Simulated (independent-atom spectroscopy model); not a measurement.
Microprobe k-ratios of Na₄GeO₄

Material: Na₄GeO₄, density 3.155 g/cm³ (from a DFT-relaxed cell). Simulated microprobe data: single-scattering Monte Carlo (8000 tracks, Dirac elastic cross sections, Joy-Luo stopping), k-ratios against notional pure-element standards, absorption on the way out, no fluorescence or Coster-Kronig feeding. H to Be give no line. Absorption of lines under 1 keV comes from tables that are poor there, so their k-ratios are uncertain by tens of per cent; lines near an edge of the matrix are ill-defined too.

Input settings:

```yaml
task: "epma"
elements: ["Na", "Ge", "O"]
counts: [4, 1, 4]
density: 3.155   # g/cm^3
beam_energy: 10.0   # keV
take_off_angle: 52.5   # deg
```

Beam 10 keV at normal incidence, take-off angle 52.5°.

```
 line  mass share (%)  k-ratio  k / mass fraction  escaping fraction  mean depth (nm)
Na Kα            40.2    0.358               0.89               0.81              290
Ge Lα            31.8    0.214               0.67               0.70              290
 O Kα            28.0    0.240               0.86               0.65              310
```

Run: 0.40 s of CPU time on 1 thread of Intel(R) Xeon(R) Processor @ 2.60GHz (shared host), peak memory 0.87 GiB. The time includes the standards where they had not yet been cached.
